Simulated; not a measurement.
Formation energies at 0 K from plane-wave PAW PBEsol, against the elements in the same set-up, with no fitted corrections:

| phase | ΔH_f (eV/atom) |
|---|---|
| Mn3N2, I4/mmm (Mn on 4e, Mn on 2a, N on 4e) | -0.240 |
| Mn4N, Pm-3m (Mn on 1a, Mn on 3c, N on 1b) | -0.202 |
| MnN, zinc blende | -0.408 |

**Question.** Is MnN, zinc blende stable against these phases and the elements?

**Answer.** The lowest competing mixture is 0.83 Mn3N2 + 0.17 N (fractions of atoms) at -0.200 eV/atom, so it lies 208 meV/atom below it and is stable within this set. The full set behind this holds at least three quarters of the ordered compounds of these elements in the selection from the Crystallography Open Database that was checked; others could change the result. The known form of MnN, a tetragonally distorted rock salt with antiferromagnetic order, is not among the phases compared, so this does not show that zinc blende is the ground state of MnN.

Spin orders computed, not proven ground states: Mn3N2, I4/mmm (Mn on 4e, Mn on 2a, N on 4e) ferromagnetic (the real compound is antiferromagnetic, an order not tried here, so the margin may be too large); Mn4N, Pm-3m (Mn on 1a, Mn on 3c, N on 1b) ferrimagnetic. Relaxed to a cell much smaller than the real phase has: Mn3N2, I4/mmm (the competing phase in the answer) and Mn4N, Pm-3m (Mn on 1a, Mn on 3c, N on 1b). Hypothetical as a bulk ambient phase: MnN, zinc blende. All cells were relaxed under the symmetry of their starts (and spin orders); stability against distortions was not tested throughout. Rows with no word on spin ran without spin polarisation.

Potentials: the later of the program's two PAW sets.

Formation energies count from the lowest solids of the elements computed at the same level, not from gases.
